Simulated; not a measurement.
Al (fcc (Cu type)) was relaxed and computed twice (plane waves, PAW), once with LDA and once with PBE.

|  | run 1 | run 2 |
|---|---|---|
| cell | a = 3.9832 Å, b = 3.9832 Å, c = 3.9832 Å, α = 90.00°, β = 90.00°, γ = 90.00° | a = b = c = 4.0396 Å, α = β = γ = 90.00° |
| B₀ by P(V) fit (GPa) | 83.0 | 77.8 |

Question: Which run used which functional?

Answer: Run 1 is LDA, run 2 is PBE.

All cells were relaxed under the symmetry of their starts (and spin orders); stability against distortions was not tested throughout.

Potentials: the earlier of the program's two PAW sets. The files were generated under PBE; for other functionals the program regenerates the frozen cores, and for LDA and PBEsol the local potential too.

The program is a plane-wave DFT code.
